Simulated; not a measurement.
Input and command of a calculation (plane waves; scalar-relativistic PAW potentials unless the input names others):

```yaml
crystal:
  lattice:
    - [0.0, 3.8695971533, 3.8695971533]
    - [3.8695971533, 0.0, 3.8695971533]
    - [3.8695971533, 3.8695971533, 0.0]
  atoms:
    - { symbol: Sn, position: [0.0, 0.0, 0.0], spin: 2.0 }
    - { symbol: Bi, position: [0.25, 0.25, 0.25] }
    - { symbol: Bi, position: [0.75, 0.75, 0.75] }
    - { symbol: Bi, position: [0.5, 0.5, 0.5] }
basis:
  ecutwfc: 420
kpoints:
  mp_grid: { grid: [10, 10, 10] }
hamiltonian:
  xc: pbe
scf:
  occupations: { method: gaussian, width: 0.1 }
  max_iter: 100
output:
  forces: true
  eigenvalues: true
  stress: true
```

```bash
dft run input.yaml --threads 1 --pin off --max-ram 2560MiB --backend cpu --events-out ev --progress --plain --runs-dir out
```

Question: What will the program do with this input?

Answer: The program refuses it, because of a moment without spin polarisation (crystal.atoms[0].spin: not typed → 2.0). Without that key it is accepted.

Abridged log:
```
Error: inconsistent input (magnetization.spin_polarized): false but per-atom `spin:`, `per_species`, `initial_magnetization`, `magnetic_field`, or `spin_locking` is set
```